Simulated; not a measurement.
## Scan of one atom of the cell for SnS2 (CdI2 type)

Starting cell, SnS2 (CdI2 type):

```xyz
6
Lattice="7.3389 0.0000 0.0000 -1.8347 3.1778 0.0000 0.0000 0.0000 5.8076" Properties=species:S:1:pos:R:3 pbc="T T T"
Sn     0.0000     0.0000     0.0000
Sn     3.6695     0.0000     0.0000
S      0.0000     2.1186     1.4783
S      3.6695     2.1186     1.4783
S      1.8347     1.0593     4.3293
S      5.5042     1.0593     4.3293
```

In each cell atom 1 (Sn, nearest neighbour S at 2.583 Å; its periodic images, 3.7 Å or more away, move with it) moves by s·(0.000, 0.000, 1.000) (along Cartesian z), the rest being held.

Method: PBE-D3(BJ) (plane waves to 420 eV, PAW, scalar-relativistic). k mesh 4×8×5 (Γ-centred), Fermi-Dirac smearing 0.05 eV. The energy includes the smearing's −TS. Compression counts positive. F∥ is the force on the atom along that direction. F⊥ is the part of the force across the line. SnS2 was relaxed with its symmetry unable to fall. The PAW data are the program's earlier set. The zero of ΔE is the undisplaced structure.

| s (Å) | ΔE (meV/cell) | P (GPa) | |F⊥| (eV/Å) | F∥ (eV/Å) |
|---|---|---|---|---|
| -0.260 | 401 | 0.94 | 0.486 | 3.036 |
| -0.208 | 258 | 0.61 | 0.390 | 2.457 |
| -0.156 | 146 | 0.35 | 0.293 | 1.860 |
| -0.104 | 65 | 0.15 | 0.196 | 1.248 |
| -0.052 | 16 | 0.04 | 0.098 | 0.626 |
| 0.000 | 0 | 0.00 | 0.000 | 0.000 |
| 0.052 | 16 | 0.04 | 0.098 | -0.626 |
| 0.104 | 65 | 0.15 | 0.196 | -1.248 |
| 0.156 | 146 | 0.35 | 0.293 | -1.860 |
| 0.208 | 258 | 0.61 | 0.390 | -2.457 |
| 0.260 | 401 | 0.94 | 0.486 | -3.036 |

What the scan shows:

| Property | Result |
|---|---|
| Energy at s = 0.260 Å | 401 meV/cell |
| Force along the line at s = -0.260 Å | 3.04 eV/Å |
| Symmetry of the curve | even: the same for both signs |
| Shape of the curve | a single well with its minimum at or next to zero displacement |
| Force constant k = d²E/ds² at s = 0 (finite differences) | 12.1 eV/Å² |
| Harmonic estimate at the end of the scan | ½ks² = 407 meV/cell against the computed 401 meV/cell, so the well is close to harmonic there |

(For displaced atoms, the force is minus the slope of the energy, and its curvature is a force constant, which sets phonon frequencies.)
